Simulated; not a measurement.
The relaxed structure here is a generated cell of GaAs: the first start was made by placing the elements on the sites of a structure type, and the end was not matched to a known phase here, so it may be hypothetical. Known forms of GaAs include space group No. 216.

One stationary structure of GaAs. Calculation: r2SCAN (plane waves to 500 eV, PAW, scalar-relativistic).

```cif
data_As2Ga2
_chemical_formula_sum 'Ga2 As2'
_space_group_name_H-M_alt 'P 1'
_space_group_IT_number 1
_cell_length_a 3.99704
_cell_length_b 3.99704
_cell_length_c 6.57482
_cell_angle_alpha 94.501
_cell_angle_beta 94.501
_cell_angle_gamma 57.189
loop_
_space_group_symop_operation_xyz
  'x, y, z'
loop_
_atom_site_label
_atom_site_type_symbol
_atom_site_fract_x
_atom_site_fract_y
_atom_site_fract_z
_atom_site_occupancy
Ga1 Ga 0.13985 0.13985 0.43851 1
Ga2 Ga 0.88393 0.88393 0.95234 1
As1 As 0.44959 0.44959 0.29145 1
As2 As 0.19330 0.19330 0.81453 1
```

### Question
Find the space group and the Wyckoff positions (tolerance 0.01 Å).

### Answer
Space group Cm (No. 8); a = 7.0190 Å, b = 3.8260 Å, c = 6.5748 Å, α = γ = 90.00°, β = 95.13°

```csv
atom,site,symmetry,x,y,z
Ga,2a,m,0.3601,0.5000,0.5615
Ga,2a,m,0.1161,0.0000,0.0477
As,2a,m,0.0504,0.5000,0.7085
As,2a,m,0.3067,0.5000,0.1855
```

### Question
Give the shortest distances between elements (the closest pairs, up to four, under 3.6 Å).

### Answer
As–Ga 2.43 Å; As–As 3.47 Å; Ga–Ga 3.52 Å.

The volume per atom is 21.98 Å³ and the density comes out as 5.46 g/cm³. The band gap is no gap (metallic) and the density of states at the Fermi level is about 0.11 states/eV/atom (0.05 eV Fermi–Dirac broadening, 14×14×7 k-mesh).

No spin polarisation in the result.

The run could not lose the symmetry of its start, so the end can be a saddle point.

It was reached from a disturbed copy of a P3m1 (No. 156) cell, against which it lies -0.27 eV/atom.
